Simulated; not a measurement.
A: GeSe (rock salt), a = 5.5610 Å, b = 5.5610 Å, c = 5.5610 Å, α = 90.00°, β = 90.00°, γ = 90.00°
B: HgSe (zinc blende), a = b = c = 6.133 Å, α = β = γ = 90.00°
C: GaP (zinc blende), a = b = c = 5.438 Å, α = β = γ = 90.00°

Scan: energy against volume (even scaling of the relaxed cell, symmetry kept). One method and one kind of scan serve all of them; meshes and ranges differ. All were relaxed with their symmetry unable to fall. At this level the bands of HgSe touch or barely overlap. Spin-orbit coupling is left out. This structure of GeSe comes from the Materials Project and wasn't matched to a measured cell, so whether it has been observed is unchecked; the measured ambient cells at hand have space group No. 62.

Q: Put the candidates in order of bulk modulus (fitted), highest first, for PBEsol (plane waves to 420 eV, PAW, scalar-relativistic).

A: C (84.9 GPa), A (66.4 GPa), B (51.5 GPa)

(A scan under strain: stresses follow from slopes of the energy per volume, elastic moduli from its curvatures.)
